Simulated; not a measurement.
# Energy ranking of WF5 structures

These are results of DFT PBE, scalar-relativistic, plane waves, PAW, not measurements. All cells share a 420 eV cutoff and Γ-centred k meshes spaced at most about 0.3 Å⁻¹ (about 0.25 or finer for metals, 2π included). Spin is collinear in cells that carry moments; the others ran without spin or lost their moments.

Energies over the elements count from the elements' standard structures at the same level (F₂ as a molecule), with no fitted energy shifts.

Temperature and zero-point effects are left out. Larger cells and other orderings weren't all tried, so the list isn't exhaustive. No dispersion correction is applied, so the spacing and binding between layers, chains or molecules are poorly described (P-1, I4/m, P6/mmm at 18.6 Å³/atom, Pmm2, I4/mmm and others), and this can change margins and order among such cells. Spin–orbit coupling, which can matter for W, is left out. Kohn–Sham gaps at this level usually fall short of measured ones. In Pmm2, P-62m, P6/mmm at 16.1 Å³/atom an odd number of electrons in the primitive cell allows no gap without spin; a larger cell or a magnetic state could open one. A magnetic state wasn't ruled out in cells without spin, among them Pmm2, P-62m, P6/mmm at 16.1 Å³/atom. The magnetic state reached may not be the lowest.

Invented guesses were relaxed alike, and ends that match in structure, energy and magnetic state were merged. ΔE counts from the first row. Coordination counts F atoms around W (those within 1.25 times the shortest such distance or 1.15 times the sum of covalent radii, 1.27 where that leaves under three; a plus sign parts nearer from farther groups). The ends were matched against large subsets of the Crystallography Open Database and the Materials Project, so a missing match doesn't prove that a structure is unreported.

```csv
#,reached from,type and space group,atoms,Å³/atom,coordination,ΔE (meV/atom),gap on mesh (eV),moments,in databases
1,a cell proposed by chemical analogy,P-1 (No. 2),12,18.7,W 4+2,0,1.16,none,no match
2,BiF5 type (I4/m),I4/m (No. 87),6,18.0,W 6,65,0.00,"parallel, 0.4 μB",no match
3,random cell,P6/mmm (No. 191),6,18.6,W 2+6,600,0.00,"parallel, 0.4 μB",no match
4,random cell with space group Pmm2,Pmm2 (No. 25),6,22.2,W 4,634,0.00,none,no match
5,random cell,I4/mmm (No. 139),6,11.9,W 8+4,971,0.00,"parallel, 0.6 μB",no match
6,Mg5Bi type (P-62m),P-62m (No. 189),6,9.2,W 6+6,1090,0.00,none,no match
7,random cell,P6/mmm (No. 191),6,16.1,W 2,1939,0.00,none,no match
8,Be5Au type (F-43m),F-43m (No. 216),6,9.2,W 16,2180,0.00,"parallel, 1.1 μB",no match
9,DyFe5 type (P6/mmm),P6/mmm (No. 191),6,11.4,W 6,2255,0.00,"parallel, 1.9 μB",no match
```

The lowest: Space group P-1 (No. 2), triclinic, a = 5.748 Å, b = 6.459 Å, c = 6.902 Å, α = 107.7°, β = 96.5°, γ = 108.9°. Around W lie 4 F at 1.84–1.86 Å, 2 F at 2.10 Å and 1 W at 2.75 Å; F on its first site is surrounded by 1 W at 1.86 Å; around F on its second site lies 1 W at 1.86 Å; around F on its third site lies 1 W at 1.84 Å; F on its fourth site is surrounded by 1 W at 1.84 Å; 1 more site not described. Its energy over the elements is −2.564 eV/atom. It lies below the elements, which doesn't yet make it stable against other compounds or structures. An observed structure of this formula, if there is one, may be missing.

```xyz
12
Lattice="5.7481 0.0000 0.0000 -2.0922 6.1112 0.0000 -0.7789 -2.4875 6.3909" Properties=species:S:1:pos:R:3 pbc="T T T"
W     2.8687    2.9533    5.1921
W     0.0084    0.6704    1.1988
F     3.6648    3.3176    3.5506
F     2.0693    1.3630    4.6554
F    -1.3746    2.0670    5.7848
F     1.3649    3.9240    4.7591
F     2.7415    4.9802    0.6388
F    -0.7878    0.3061    2.8403
F     0.8077    2.2607    1.7355
F     4.2516    1.5567    0.6062
F     1.5121   -0.3003    1.6319
F     0.1355   -1.3565    5.7522
```

The second: Space group I4/m (No. 87), tetragonal, a = 7.341 Å, c = 4.008 Å. W has 4 F at 1.87 Å and 2 F at 2.00 Å; F on a site of symmetry m has 1 W at 1.87 Å; F on a site of symmetry 4/m has 2 W at 2.00 Å. Counting F atoms around W, the first has W 4+2 and the second has W 6. Cells relaxed within their symmetry can be saddle points.

```cif
data_structure
_symmetry_space_group_name_H-M 'I4/m'
_symmetry_Int_Tables_number 87
_cell_length_a 7.3408
_cell_length_b 7.3408
_cell_length_c 4.0078
_cell_angle_alpha 90.000
_cell_angle_beta 90.000
_cell_angle_gamma 90.000
_cell_volume 215.97
loop_
_atom_site_label
_atom_site_type_symbol
_atom_site_symmetry_multiplicity
_atom_site_Wyckoff_symbol
_atom_site_fract_x
_atom_site_fract_y
_atom_site_fract_z
_atom_site_occupancy
W1 W 2 a 0.00000 0.00000 0.00000 1
F1 F 8 h 0.91719 0.24131 0.00000 1
F2 F 2 b 0.00000 0.00000 0.50000 1
```

Some structure types and database cells were kept out of the candidates from the start, so a known form may be missing.
